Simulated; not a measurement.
Crystals of one structure type (anti-fluorite) and one family of elements, relaxed and computed with PBEsol in a plane-wave PAW code.

```
crystal  V (Å³/atom)  B₀ by P(V) fit (GPa)
-------  -----------  --------------------
Na2O           14.04                  48.5
Li2S           15.07                  42.1
Li2Se          17.51                  35.1
K2O            21.19                  30.9
Na2S           22.90                  29.5
K2S            32.90                     ?
Rb2Te          49.96                  12.7
```

Fit a straight line to ln B₀ against ln V and predict the withheld value.

Least squares on the 6 shown rows: ln B₀ = -1.02 × ln V + (6.536), with a scatter of 4 %. For K2S this gives 19.5. The run itself gave 20.0, within the scatter.

Standing as an ambient phase not checked: Rb2Te, anti-fluorite. All cells were relaxed under the symmetry of their starts (and spin orders); stability against distortions was not tested throughout. Spin–orbit coupling is left out wherever it is not named.

Potentials: the later of the program's two PAW sets.
